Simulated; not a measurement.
Cs2NaLaCl6:
```yaml
crystal:
  lattice:
    - [0.00000, 5.32959, 5.32959]
    - [5.32959, 0.00000, 5.32959]
    - [5.32959, 5.32959, 0.00000]
  atoms:
    - { symbol: Cs, position: [0.75000, 0.75000, 0.75000] }
    - { symbol: Cs, position: [0.25000, 0.25000, 0.25000] }
    - { symbol: Na, position: [0.50000, 0.50000, 0.50000] }
    - { symbol: La, position: [0.00000, 0.00000, 0.00000] }
    - { symbol: Cl, position: [0.74600, 0.25400, 0.25400] }
    - { symbol: Cl, position: [0.25400, 0.74600, 0.74600] }
    - { symbol: Cl, position: [0.25400, 0.74600, 0.25400] }
    - { symbol: Cl, position: [0.74600, 0.25400, 0.74600] }
    - { symbol: Cl, position: [0.25400, 0.25400, 0.74600] }
    - { symbol: Cl, position: [0.74600, 0.74600, 0.25400] }
```

Cartesian axes are those of the cell as given.

Q: Give the high-frequency dielectric tensor and the Born effective charge tensors of the independent atoms from DFPT, DFT-LDA with PAW potentials.

A: 
ε∞:
```
2.96  0.00  0.00
0.00  2.96  0.00
0.00  0.00  2.96
```
Z* of atom 1 (Cs), rows: field, columns: displacement, in e:
```
1.33  0.00  0.00
0.00  1.33  0.00
0.00  0.00  1.33
```
Z* of atom 3 (Na), rows: field, columns: displacement, in e:
```
1.24  0.00  0.00
0.00  1.24  0.00
0.00  0.00  1.24
```
Z* of atom 4 (La), rows: field, columns: displacement, in e:
```
3.54  0.00  0.00
0.00  3.54  0.00
0.00  0.00  3.54
```
Z* of atom 5 (Cl), rows: field, columns: displacement, in e:
```
-1.93   0.00   0.00
 0.00  -0.89   0.00
 0.00   0.00  -0.89
```

Space group Fm-3m. The workflow started from a Materials Project entry (that database holds measured and hypothetical structures alike); the Crystallography Open Database copy checked does not list it. Its standing as an ambient phase is unchecked. The cell was relaxed with LDA under the symmetry of its start; phonons on a q-mesh show weakly imaginary modes. Spin–orbit coupling is left out wherever it is not named.

Potentials: the later of the program's two PAW sets.
